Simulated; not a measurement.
Cu3Au:
```cif
data_AuCu3
_chemical_formula_sum 'Cu3 Au1'
_space_group_name_H-M_alt 'P 1'
_space_group_IT_number 1
_cell_length_a 3.73441
_cell_length_b 3.73441
_cell_length_c 3.73441
_cell_angle_alpha 90.000
_cell_angle_beta 90.000
_cell_angle_gamma 90.000
loop_
_space_group_symop_operation_xyz
  'x, y, z'
loop_
_atom_site_label
_atom_site_type_symbol
_atom_site_fract_x
_atom_site_fract_y
_atom_site_fract_z
_atom_site_occupancy
Cu1 Cu 0.00000 0.50000 0.50000 1
Cu2 Cu 0.50000 0.00000 0.50000 1
Cu3 Cu 0.50000 0.50000 0.00000 1
Au1 Au 0.00000 0.00000 0.00000 1
```

Relaxed with r²SCAN.

Question: Decompose the optical modes at the zone centre into irreducible representations, and say which are infrared and Raman allowed.

Answer: Point group m-3m: Γ_opt = 2T1u + T2u. Infrared: T1u. Raman: none.

Question: Assign frequencies (DFPT, r²SCAN (plane waves, PAW)).

Answer: T1u 120, T2u 171, T1u 216 cm⁻¹.

Space group Pm-3m (Cu3Au type). Symmetry was held in the r²SCAN relaxation; of distortions, only those at the zone centre were tested. The run is not spin-polarised. As this level gives no gap, phonon frequencies hold no LO–TO term and depend on the k-mesh and smearing (Fermi–Dirac, 0.1 eV here). Spin–orbit coupling is left out wherever it is not named.

Potentials: the later of the program's two PAW sets.
